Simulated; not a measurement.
A starting guess for Cr:

```xyz
1
Lattice="-1.4400 1.4400 1.4400 1.4400 -1.4400 1.4400 1.4400 1.4400 -1.4400" Properties=species:S:1:pos:R:3 pbc="T T T"
Cr     0.0000     0.0000     0.0000
```
Starting moments (μB, in the order of the atoms Cr): 3.0.

What pressure does LDA in a plane-wave PAW code find here?

-23.7 GPa.

Cell and atoms are relaxed under the start's symmetry. What changes?

The volume shrinks by 9.2 % and the energy changes by -89 meV/atom; space group Im-3m. Structure at the end of this first relaxation, on a 16×16×16 k-mesh:
```xyz
1
Lattice="-1.3942 1.3942 1.3942 1.3942 -1.3942 1.3942 1.3942 1.3942 -1.3942" Properties=species:S:1:pos:R:3 pbc="T T T"
Cr     0.0000     0.0000     0.0000
```

Symmetry was held in the LDA relaxation. The workflow began spin-polarised and lost its moments. Textbook magnetic order: a spin-density-wave antiferromagnet.

Potentials: the later of the program's two PAW sets.
